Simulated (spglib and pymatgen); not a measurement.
Space group P-3m1 (No. 164); a = 3.5098 Å, b = 3.5098 Å, c = 6.5996 Å, α = 90.00°, β = 90.00°, γ = 120.00°

| atom | site | symmetry | x | y | z |
|---|---|---|---|---|---|
| Ta | 1a | -3m. | 0.0000 | 0.0000 | 0.0000 |
| Se | 2d | 3m. | 0.3333 | 0.6667 | 0.2466 |

**Question.** What layers does a cut along (001) meet, and what is the surface unit cell?

**Answer.** Surface mesh 3.510 Å × 3.510 Å, angle 120.0°, area 10.67 Å². The stacking repeats (up to a lateral shift) every 6.600 Å. Layers (atoms within 0.1 Å grouped), per mesh:

```
layer  height (Å)  atoms  gap to next (Å)
-----  ----------  -----  ---------------
1            0.00     Se             1.63
2            1.63     Ta             1.63
3            3.26     Se             3.34
```

The structure is the DFT-relaxed one (GGA, GGA+U or r2SCAN) of Materials Project entry mp-11324. Analysis: spglib and pymatgen, 0.01 Å.
